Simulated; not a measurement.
SiRu (CsCl type), relaxed and computed with several functionals (plane waves, PAW). Much of their spread follows the volume that each gives.

```
functional  V (Å³/atom)  B₀ by P(V) fit (GPa)
----------  -----------  --------------------
r²SCAN            12.36                   280
PBE               12.65                   252
PBEsol            12.31                   277
LDA               12.10                     ?
```

Problem. Fit a straight line to ln B₀ against ln V and predict the withheld value.

Solution. Least squares on the 3 shown rows: ln B₀ = -3.84 × ln V + (15.276), with a scatter of 1 %. For LDA this gives 299. The run itself gave 288, further off than the scatter. LDA's volume lies below those of all fitted rows, and three points fix the slope only loosely, so such a miss can come from the extrapolation alone.

Standing as an ambient phase not checked: SiRu, CsCl type. All cells were relaxed under the symmetry of their starts (and spin orders); stability against distortions was not tested throughout. Rows with no word on spin ran without spin polarisation. Scalar-relativistic: spin–orbit coupling is off unless named, which matters more the heavier the elements.

Potentials: the later of the program's two PAW sets.

The program is a plane-wave DFT code.
